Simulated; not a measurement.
Input file for the program:

Input:
```yaml
crystal:
  lattice:
    - [0.0, 2.237015, 2.237015]
    - [2.237015, 0.0, 2.237015]
    - [2.237015, 2.237015, 0.0]
  atoms:
    - { symbol: N, position: [0.0, 0.0, 0.0] }
    - { symbol: Hf, position: [0.5, 0.5, 0.5] }
kpoints:
  mp_grid: { grid: [9, 9, 9] }
basis: { xc_grid: 2 }
hamiltonian:
  xc: pbe
  pseudopotentials: { kind: paw }
scf:
  occupations: { method: gaussian, width: 0.05 }
relax:
  f_tol: 0.02
  max_steps: 150
  cell: {}
output: { eigenvalues: true }
```

Output (shortened):

```
Pseudopotential: N, paw, valence charge 5
Pseudopotential: Hf, paw, valence charge 26
Functional definition: PBE
Crystal: 2 atoms, lattice volume = 22.389 Å³
Basis set: ecut = 420 eV, 411 PW (Γ), exchange–correlation on 48×48×48 points (8 copies of the dense FFT grid, shifted against one another)
Bands: 20, of which v1, the nominal top of the filled ones, is band 16 counted from 1 (15 counted from 0)
Symmetry: 48 space group operations
Space group: Fm-3m (ITA 225), of the structure as read, at distance tolerance 2.8e-5 Å
k-points: 35 of 729
SCF 1 converged in 6 iterations: F = -16108.645972 eV  dr2 = 1.06e-9
relax step   1: F+E_penalty+E_count = -16108.64597183 eV  Δ(F+E_penalty+E_count) = +0.000e0 eV  max|allowed force component| = 0.0 eV/Å  Δτ_max = 0.0000 Å  P = +14.368 GPa  Ω = 22.389 Å³  (6 SCF iters, dr2 threshold 1.00e-7 eV, accepted)
Crystal: 2 atoms, lattice volume = 24.007 Å³
Basis set: ecut = 420 eV, 459 PW (Γ), exchange–correlation on 48×48×48 points (8 copies of the dense FFT grid, shifted against one another)
SCF 2 converged in 7 iterations: F = -16108.679510 eV  dr2 = 5.99e-8
relax step   2: F+E_penalty+E_count = -16108.67951001 eV  Δ(F+E_penalty+E_count) = -3.354e-2 eV  max|allowed force component| = 0.0 eV/Å  Δτ_max = 0.0000 Å  P = -5.528 GPa  Ω = 24.007 Å³  energy of the carried Pulay correction = -5.182e-3 eV  (7 SCF iters, …
Crystal: 2 atoms, lattice volume = 23.534 Å³
SCF 3 converged in 6 iterations: F = -16108.689892 eV  dr2 = 1.60e-9
relax step   3: F+E_penalty+E_count = -16108.68989193 eV  Δ(F+E_penalty+E_count) = -1.038e-2 eV  max|allowed force component| = 0.0 eV/Å  Δτ_max = 0.0000 Å  P = -0.425 GPa  Ω = 23.534 Å³  energy of the carried Pulay correction = -3.707e-3 eV  (6 SCF iters, …
Crystal: 2 atoms, lattice volume = 23.496 Å³
SCF 4 converged in 3 iterations: F = -16108.690063 eV  dr2 = 1.55e-7
relax step   4: F+E_penalty+E_count = -16108.69006306 eV  Δ(F+E_penalty+E_count) = -1.711e-4 eV  max|allowed force component| = 0.0 eV/Å  Δτ_max = 0.0000 Å  P = +0.015 GPa  Ω = 23.496 Å³  energy of the carried Pulay correction = -3.585e-3 eV  (3 SCF iters, …
Crystal: 2 atoms, lattice volume = 23.496 Å³
SCF 5 converged in 8 iterations: F = -16108.694382 eV  dr2 = 1.09e-12
relax step   5: F+E_penalty+E_count = -16108.69438174 eV  Δ(F+E_penalty+E_count) = -4.319e-3 eV  max|allowed force component| = 0.0 eV/Å  Δτ_max = 0.0000 Å  P = +0.240 GPa  Ω = 23.496 Å³  stress off target by 2.40e-1 GPa  SCF on the basis re-selected at this …
Crystal: 2 atoms, lattice volume = 23.517 Å³
SCF 6 converged in 3 iterations: F = -16108.694335 eV  dr2 = 4.80e-8
relax step   6: F+E_penalty+E_count = -16108.69433471 eV  Δ(F+E_penalty+E_count) = +4.703e-5 eV  max|allowed force component| = 0.0 eV/Å  Δτ_max = 0.0000 Å  P = +0.003 GPa  Ω = 23.517 Å³  energy of the carried Pulay correction = -6.301e-5 eV  (3 SCF iters, …
Crystal: 2 atoms, lattice volume = 23.517 Å³
SCF 7 converged in 7 iterations: F = -16108.694454 eV  dr2 = 1.15e-12
relax step   7: F+E_penalty+E_count = -16108.69445433 eV  Δ(F+E_penalty+E_count) = -1.196e-4 eV  max|allowed force component| = 0.0 eV/Å  Δτ_max = 0.0000 Å  P = +0.004 GPa  Ω = 23.517 Å³  stress off target by 4.25e-3 GPa  SCF on the basis re-selected at this …
SCF converged after 7 iterations
Free energy (F): -16108.694454 eV
Harris-Foulkes:  -16108.694454 eV  (|F-HF|=3.64e-12)
Internal energy: -16108.692332 eV  (E = F + TS)
E sigma→0 (E₀):  -16108.693393 eV
Entropy (-TS):   -0.002122 eV (-1.061 meV/atom)
Fermi energy:    23.405115 eV
--- Per-component energies (eV) ---
  E_band       = 166.449274
  E_kinetic    = 555.710380
  E_local      = -4775.523998  (includes V_loc(G=0)·N_el)
  E_nonlocal   = -1198.615399
  E_hartree    = 2262.132148
  E_xc         = -361.357446
  E_vxc        = -344.467191  (∫ρ·V_xc dr)
  E_paw        = -7054.432693  (= ΣΔE_a)
  E_vpaw       = 1405.081094  (= ΣTr[D̂ρ^β])
  E_aug_tail   = 0.000097  (compensation charges beyond the density's cutoff)
  E_ewald      = -5536.605420
  E_smearing   = -0.002122  (= −TS)
  E_closure    = 0.000000  (closes the sum)
  Σ components = -16108.694454   (vs F -16108.694454, Δ=0.00e0)
--- Forces (eV/Å), atoms counted from 1 ---
  atom   1  N      0.00000000     0.00000000     0.00000000
  atom   2  Hf     0.00000000     0.00000000     0.00000000
  max |Σ_I F_I| component: 0.0 eV/Å
--- Stress (GPa, compression-positive) ---
        0.004254       0.000000       0.000000
        0.000000       0.004254       0.000000
        0.000000       0.000000       0.004254
  P = ⅓ Tr σ = 0.0043 GPa (0.043 kbar)
--- Band table (eV; the first three rows and the last of 35) ---
  k-point 0: bands = ["-39.3932", "-7.8054", "-7.8054", "-7.8054", "6.0052", "10.6650", "10.6650", "10.6650", "10.6939", "10.7874", "10.7874", "10.7874", "20.4883", "20.4883", "20.4883", "23.0588", "23.0588", "23.0588", "24.9884", "25.3204"]
  k-point 1: bands = ["-39.3867", "-7.9187", "-7.8149", "-7.8149", "6.2662", "10.6686", "10.6745", "10.6745", "10.6997", "10.7794", "10.7794", "10.7877", "19.3933", "19.8410", "19.8410", "23.3231", "23.4494", "23.4494", "25.8413", "26.1905"]
  k-point 2: bands = ["-39.3703", "-8.1940", "-7.8391", "-7.8391", "6.9439", "10.6895", "10.6995", "10.6995", "10.7169", "10.7605", "10.7605", "10.7886", "17.5348", "18.7349", "18.7349", "23.7911", "24.4075", "24.4075", "27.4661", "28.0673"]
  k-point 34: bands = ["-39.3206", "-8.3850", "-8.2731", "-8.0931", "7.6394", "10.7102", "10.7220", "10.7289", "10.7430", "10.7470", "10.7658", "10.8072", "17.1236", "17.9732", "18.0132", "23.9198", "25.2338", "28.6166", "28.6426", "29.7712"]
--- Relaxed structure (5 steps of the walk, 5 accepted, 2 SCFs on fresh bases) ---
  F+E_penalty+E_count = -16108.69445433 eV   max|allowed force component| = 0.0 eV/Å   (the final SCF, on the basis selected at the relaxed cell)
  cell:  # Å, volume = 23.5169 Å³
    - [0.0, 2.2739633742409384, 2.2739633742409384]
    - [2.2739633742409384, 0.0, 2.2739633742409384]
    - [2.2739633742409384, 2.2739633742409384, 0.0]
  atoms:
    - { symbol: N, position: [0.0, 0.0, 0.0] }
    - { symbol: Hf, position: [0.5, 0.5, 0.5] }
```

Cost: roughly 7 core-seconds on shared cores.

The cell was relaxed with PBE under the symmetry of its start. The run is not spin-polarised. Spin–orbit coupling is left out wherever it is not named.

Potentials: the later of the program's two PAW sets.

The program is a plane-wave DFT code.
